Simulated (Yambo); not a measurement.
# Bethe-Salpeter results for BN

```
BN
1.0
    2.50502     0.00000     0.00000
   -1.25251     2.16941     0.00000
    0.00000     0.00000     6.58925
B N
2 2
Direct
  0.00000   0.00000   0.00000
  0.33333   0.66667   0.50000
  0.33333   0.66667   0.00000
  0.66667   0.33333   0.50000
```

Cell and atoms were relaxed with PBE+D3(BJ) from Materials Project entry mp-604884, within its symmetry.

BSE in Yambo on PBEsol (Quantum ESPRESSO, PseudoDojo norm-conserving, 84 Ry, scalar-relativistic) bands: 12×12×4 mesh, 5 valence and 2 conduction bands, static screening with 21 bands and a 4 Ry block, scissor 1.64 eV, Tamm-Dancoff; field along x.

```tsv
state	energy (eV)	states within 2 meV	relative strength	class	main transitions
1	5.36	2	0.25	strong	several band pairs
2	5.44	2	1.00	strong	VB → CB+1 (71 %)
3	5.63	2	< 0.01	weak	VB → CB (98 %)
4	5.68	2	< 0.01	dark	VB → CB (99 %)
5	5.84	2	< 0.01	dark	VB → CB (89 %)
6	5.85	2	< 0.01	weak	VB → CB (85 %)
7	5.89	2	< 0.01	dark	VB → CB (100 %)
8	5.91	3	< 0.01	weak	VB → CB (69 %)
9	5.92	1	< 0.01	dark	VB → CB (95 %)
10	5.95	4	0.01	weak	VB−1 → CB (98 %)
```

These are vertical excitations (zero momentum); the indirect quasiparticle gap, about 5.90 eV, is smaller than the direct one (6.06 eV on the GW mesh). The direct quasiparticle gap on this mesh is 6.06 eV; counted from there, state 1 is bound by 0.70 eV. Convergence with the mesh was not shown.

Spin singlets only. Strengths are relative to the strongest of the lowest states of this run; strong means a line over 3 % of the spectrum's maximum, dark under 0.03 %. Absolute energies carry the error of the G0W0 scissor, whose convergence isn't established; the long-wavelength screening was taken along (1,1,1) although the crystal is anisotropic.

This is not the ordinary phase of the substance; no match was found in the copy of COD used, and its stability was not checked.
